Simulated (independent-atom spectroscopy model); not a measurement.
Simulated ion backscattering from a thin film (Rutherford cross sections with L'Ecuyer screening, mean atomic weights, no energy loss or resonances); ideal resolution, and atoms about as light as the ion give no peak. Conditions: 2.3 MeV ⁴He ions, scattering angle 160°.

Problem. Which composition gives this spectrum?

```tsv
energy (keV)	relative intensity
508	0.94
1978	100.0
2090	53.6
```

In this model the signal per atom, relative to the largest, is 0.00440 for the peak at 508, 0.466 for the peak at 1978, 1.00 for the peak at 2090.

A. DyB₄Rh₄
B. DyB₄Rh
C. DyB₂Rh₃
D. Dy₂B₆Rh₉

Solution. A. Assignments: 508 B, 1978 Rh, 2090 Dy. Intensity over signal per atom gives B 0.94/0.00440 ≈ 210, Rh 100.0/0.466 ≈ 210, Dy 53.6/1.00 ≈ 54, in the ratio 4 : 4 : 1.
